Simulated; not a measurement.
**Is this Cd3Hg2Te5 stable against decomposition?**

Computed with DFT PBE, scalar-relativistic, plane waves, PAW. Settings: cutoff 420 eV, Γ-centred meshes spaced at most about 0.3 Å⁻¹, and about 0.25 Å⁻¹ or finer for metals (2π included), Gaussian smearing. No spin polarisation.

Formation energies are uncorrected and refer to the elements' standard structures at the same level. The references include crystalline Hg.

Temperature and zero-point effects are left out. Spin–orbit coupling, which can matter for Hg and Te, is left out. The reference form of Te is held partly by dispersion forces, which this level lacks.

The competitors are the elements and 10 reference phases of this chemical system (from databases or known types, among them Cd2Hg, Cd3Hg, CdHg, CdHg2, CdHg3, CdHgTe2, CdTe, CdTe2), relaxed at the same level; other known phases may be missing.

The candidate was reached from: Cd and Hg ordered on rock salt sites.

```
Cd Hg Te
1.0
     2.16908    1.25232   17.72851
    -2.16908    1.25232   17.72851
     0.00000   -2.50464   17.72851
Cd Hg Te
3 2 5
Cartesian
  0.0000 0.0000 10.6364
  0.0000 0.0000 42.5491
  0.0000 0.0000 0.0000
  0.0000 0.0000 21.2773
  0.0000 0.0000 31.9082
  0.0000 0.0000 26.5928
  0.0000 0.0000 5.3656
  0.0000 0.0000 37.1908
  0.0000 0.0000 15.9947
  0.0000 0.0000 47.8199
```

Problem. Into what would it decompose?

Solution. Its formation energy is -0.171 eV/atom. The lowest competing mixture at this composition is this:

```csv
phase,space group,source,share of atoms,ΔE_f (eV/atom)
CdTe,F-43m (No. 216),COD,0.6000,-0.464
HgTe,F-43m (No. 216),Materials Project,0.4000,-0.175
```

The mixture lies at -0.348 eV/atom, and the candidate lies 177 meV/atom above it. The candidate matches no cell in the subsets of the Crystallography Open Database and the Materials Project at hand. It is metastable at best. Whether it is a true minimum wasn't tested by phonons.
